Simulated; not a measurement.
Problem. Each is relaxed and computed with PBEsol in a plane-wave PAW code. Which is the only metal?
A. B4C, R-3m (B on 18h, B on 18h, C on 6c, C on 3b)
B. CaTiO3, Pnma (Ca on 4c, Ti on 4b, O on 4c, O on 8d)
C. SrTiO3, cubic perovskite
D. Ti3AlC, anti-perovskite

Solution. D, Ti3AlC, anti-perovskite. Ti3AlC: metal; SrTiO3: gap 1.86 eV (indirect); CaTiO3: gap 2.43 eV (direct); B4C: gap 1.46 eV (indirect), for an idealised ordering with C–C–C chains between B12 icosahedra; the energetically favoured ordering has C–B–C chains and one carbon in each icosahedron, and its gap differs. Standing as an ambient phase not checked: Ti3AlC, anti-perovskite; CaTiO3, Pnma (Ca on 4c, Ti on 4b, O on 4c, O on 8d); B4C, R-3m (B on 18h, B on 18h, C on 6c, C on 3b). Unstable at this level: SrTiO3, cubic perovskite. All cells were relaxed under the symmetry of their starts (and spin orders); stability against distortions was not tested throughout. Rows with no word on spin ran without spin polarisation. Spin–orbit coupling is left out wherever it is not named.

Potentials: the earlier of the program's two PAW sets. The files were generated under PBE; for other functionals the program regenerates the frozen cores, and for LDA and PBEsol the local potential too.
